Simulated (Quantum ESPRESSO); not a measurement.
```yaml
crystal:
  lattice:
    - [3.80955, 2.19944, 7.20957]
    - [-3.80955, 2.19944, 7.20957]
    - [0.00000, -4.39888, 7.20957]
  atoms:
    - { symbol: Y, position: [0.83323, 0.83323, 0.83323] }
    - { symbol: Y, position: [0.16677, 0.16677, 0.16677] }
    - { symbol: I, position: [0.76869, 0.06912, 0.41867] }
    - { symbol: I, position: [0.23131, 0.93088, 0.58133] }
    - { symbol: I, position: [0.41867, 0.76869, 0.06912] }
    - { symbol: I, position: [0.58133, 0.23131, 0.93088] }
    - { symbol: I, position: [0.06912, 0.41867, 0.76869] }
    - { symbol: I, position: [0.93088, 0.58133, 0.23131] }
```
The cell comes from the Materials Project (a computed structure). It is YI3 in R-3; whether this form has been observed was not checked. Stability against distortions was not tested. The run has no spin polarisation.

A lattice sum over point charges, one formal value an element (Y +3, I -1), with no Sternheimer factor, costs far less than a self-consistent run. Taken along the main axis of each site's self-consistent tensor, it gives:

```json
[
 {"site": "Y (atoms 1, 2)", "V along that axis, point charges (a.u.)": "-0.014"},
 {"site": "I (atoms 3, 4, 5, 6, 7, 8)", "V along that axis, point charges (a.u.)": "-0.029"}
]
```

**Question.** How do the values of a PBE PAW density (pw.x of a modified build of Quantum ESPRESSO, JTH datasets) with the all-electron reconstruction of Petrilli and co-workers compare?

**Answer.** 
```tsv
site	Vzz, PAW (a.u.)	PAW over point charges
Y	-0.024	1.8
I	-1.747	60
```
  Cores are frozen. Y, I had no test against all-electron runs. Spin–orbit coupling is left out, a limit on I.
